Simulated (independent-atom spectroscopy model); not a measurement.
Calculated: angle-resolved photoelectron peak ratio of a uniform film on a substrate, with effective attenuation lengths from TPP-2M inelastic mean free paths (nominal band gaps) corrected for elastic scattering by the single-scattering albedo, Dirac-Hartree-Slater cross sections, magic-angle geometry in the dipole approximation. Angles are from the surface normal. Film B₄C (2.33 g/cm³) on GaN (6.15 g/cm³), photon energy 1486.7 eV, peaks B 1s (film) and Ga 2p3/2 (substrate).

Attenuation lengths: 2.95 nm for the film peak in the film, 1.05 nm for the substrate peak in the film and 0.707 nm in the substrate.

Task: The model is R = R∞·[1 − exp(−d/(L_f cos θ))]/exp(−d/(L_s cos θ)), with L_f and L_s the lengths of the film and substrate peaks in the film, and R∞ = 0.2169 the ratio of the two bulk signals. How thick is the film?

```
emission angle (°)  film/substrate ratio
                 0                 0.713
                10                 0.742
                20                 0.841
                30                  1.05
                40                  1.52
                45                  1.96
                50                  2.71
                55                  4.12
```

Result: d = 2.0 nm. At normal emission 1 − exp(−d/L_f) = 0.492 and exp(−d/L_s) = 0.150, which gives R ≈ 0.713.
